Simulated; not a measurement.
ZnGeN₂ in space group Pna2_1 (No. 33; N on 4a, Zn on 4a, Ge on 4a, N on 4a) at seven volumes, LDA (plane waves, PAW), shape and atoms relaxed at each. One row is withheld.

```tsv
V (Å³/atom)	P (GPa)	gap on the k-mesh (eV)
9.999	22.67	2.61
10.328	13.84	2.42
10.658	6.35	2.24
10.988	0.00	2.06
11.317	-5.39	1.89
11.647	?	?
11.976	-13.82	1.55
```

### Question
Fit the shown pressures and predict the withheld one.

### Answer
Third-order Birch–Murnaghan: P = (3/2)B₀(x^(7/2) − x^(5/2))[1 + (3/4)(B′ − 4)(x − 1)] with x = (V₀/V)^(2/3). Least squares on the six rows gives V₀ = 10.988 Å³/atom, B₀ = 194.5 GPa, B′ = 4.48. At V = 11.647, x = 0.9619 and P = -9.95 GPa. The run itself gave -9.96 GPa.

### Question
Do the same for the gap.

### Answer
A parabola in y = ln(V/V₀) gives E_g = 2.06 + (-5.9)y + (-1)y² eV; at y = 0.0582 that is 1.72 eV. The run gave 1.72 eV.

The LDA relaxation kept the symmetry of its start. Scalar-relativistic: spin–orbit coupling is off unless named, which matters more the heavier the elements.

Potentials: the later of the program's two PAW sets.
